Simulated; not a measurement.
An input:

Input:
```yaml
crystal:
  lattice:
    - [6.1783272736, 0.0, 0.0]
    - [0.0, 6.1783272736, 0.0]
    - [0.0, 0.0, 6.4023782322]
  atoms:
    - { symbol: Ga, position: [0.5, 0.0, 0.0] }
    - { symbol: Ga, position: [0.5, 0.0, 0.5] }
    - { symbol: Ga, position: [0.0, 0.5, 0.5] }
    - { symbol: Ga, position: [0.0, 0.5, 0.0] }
    - { symbol: Ga, position: [0.6518642044, 0.3481357956, 0.7427320411] }
    - { symbol: Ga, position: [0.3481357956, 0.6518642044, 0.2572679589] }
    - { symbol: Ga, position: [0.1518642044, 0.1518642044, 0.2427320411] }
    - { symbol: Ga, position: [0.8481357956, 0.8481357956, 0.7572679589] }
    - { symbol: Ga, position: [0.3481357956, 0.6518642044, 0.7427320411] }
    - { symbol: Ga, position: [0.6518642044, 0.3481357956, 0.2572679589] }
    - { symbol: Ga, position: [0.8481357956, 0.8481357956, 0.2427320411] }
    - { symbol: Ga, position: [0.1518642044, 0.1518642044, 0.7572679589] }
    - { symbol: Co, position: [0.8441330572, 0.1558669428, 0.0] }
    - { symbol: Co, position: [0.1558669428, 0.8441330572, 0.0] }
    - { symbol: Co, position: [0.3441330572, 0.3441330572, 0.5] }
    - { symbol: Co, position: [0.6558669428, 0.6558669428, 0.5] }
kpoints:
  mp_grid: { grid: [7, 7, 7] }
hamiltonian:
  xc: r2scan
  pseudopotentials: { paw: { folder: ./paw }, kind: paw }
scf:
  occupations: { method: gaussian, width: 0.1 }
relax:
  f_tol: 0.01
  max_steps: 60
  cell: { stress_tol: 0.015 }
output: { eigenvalues: true }
```

Q: How many symmetry operations and irreducible k-points will the run report?

A: 16 operations, 40 of 343 k-points.

Q: With a cutoff of 500 eV, how many plane waves at Γ?

A: 6199.

It took very roughly 11 core-minutes on shared server cores.

Space group P4_2/mnm. The first step of the workflow began from a Materials Project structure, measured or hypothetical; the Crystallography Open Database files this formula in space group No. 136, but the cells were not matched. Whether it is the stable phase at ambient conditions was not checked. The cell was relaxed with r²SCAN under the symmetry of its start; its stability against distortions is not shown here. No spin polarisation was allowed.

Potentials: the earlier of the program's two PAW sets. The files were generated under PBE; for other functionals the program regenerates the frozen cores, and for LDA and PBEsol the local potential too.

The program is a plane-wave DFT code.
